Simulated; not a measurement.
Given:

PbI2:
```xyz
6
Lattice="2.2970 1.3261 14.2837 -2.2970 1.3261 14.2837 0.0000 -2.6523 14.2837" Properties=species:S:1:pos:R:3 pbc="T T T"
Pb     0.0000     0.0000     0.0000
Pb     0.0000     0.0000    21.4256
I      0.0000     0.0000    37.5796
I      0.0000     0.0000     5.2716
I      0.0000     0.0000    30.4375
I      0.0000     0.0000    12.4137
```

This is the r²SCAN+D4-relaxed structure. x, y and z are the axes in which the lattice vectors are written.

All from the unnamed program at the r²SCAN+D4 level (PAW), unless another level is named. Estimate the Poisson's ratio.

0.28.

And the elastic constants (relaxed ions, GPa)?

C11 = 25.2, C12 = 8.9, C13 = 7.2, C14 = -1.3, C33 = 15.3, C44 = 4.8.

Space group R-3m. The workflow started from a Materials Project entry (that database holds measured and hypothetical structures alike); the Crystallography Open Database files this formula in space group No. 166, but the cells were not matched. It is not the phase usual at ambient conditions (space group No. 164). Symmetry was held in the r²SCAN+D4 relaxation; its stability against distortions is not shown here. Scalar-relativistic: spin–orbit coupling is off unless named, which matters more the heavier the elements.

Potentials: the later of the program's two PAW sets.
